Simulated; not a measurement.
**Ba2SeS (ordering on rocksalt): G0W0 against its settings**

Ba2SeS, ordered on the rocksalt lattice (P4/mmm) with 4 atoms a cell, relaxed with r2SCAN; one-shot G0W0 without spin-orbit coupling. Note: simulated data, non-magnetic, for a generated structure that need not be the stable one.

```
CELL_PARAMETERS angstrom
4.62449 0.00000 0.00000
0.00000 4.62449 0.00000
0.00000 0.00000 6.54121
ATOMIC_POSITIONS crystal
S 0.00000 0.00000 0.00000
Ba 0.00000 0.00000 0.50000
Se 0.50000 0.50000 0.50000
Ba 0.50000 0.50000 0.00000
```

Gaps are read over the mesh points alone. G0W0 here is at a finite number of bands, screening cutoff and k mesh, not at the basis limit.
```csv
start,potentials,frequency model,mesh,empty bands,screening cutoff (eV),Kohn-Sham gap (eV),G0W0 gap (eV),rough cost
PBE,PAW,contour deformation,4×4×2,227,80,2.09,3.13,2.3 core-minutes
PBE,PAW,contour deformation,4×4×2,526,140,2.09,3.28,14 core-minutes
HSE06,PAW,contour deformation,4×4×2,526,140,2.94,3.71,40 core-minutes
LDA,PAW,contour deformation,4×4×2,526,140,1.92,3.20,13 core-minutes
r2SCAN,PAW,contour deformation,4×4×2,526,140,2.45,3.48,14 core-minutes
```

The quasiparticle gap on this mesh is 3.28 eV (direct at Γ), against 2.09 eV from PBE: +1.19 eV. Renormalisation factors Z lie between 0.74 and 0.80.

Raising bands and cutoff together moves the gap by +0.15 eV (80 to 140 eV); the last step is still large, so the basis limit isn't reached. Starting from HSE06 (2.94 eV against PBE's 2.09 eV) gives 3.71 eV, +0.43 eV from G0W0@PBE at the same screening cutoff. Starting from LDA (1.92 eV against PBE's 2.09 eV) gives 3.20 eV, -0.08 eV from G0W0@PBE at the same screening cutoff. Starting from r2SCAN (2.45 eV against PBE's 2.09 eV) gives 3.48 eV, +0.20 eV from G0W0@PBE at the same screening cutoff. r2SCAN runs take a wave cutoff of 500 eV.

Hardware for the timed runs behind this: 2 threads of Arm Neoverse V1. The hosts were shared with other jobs. The program was a development build.
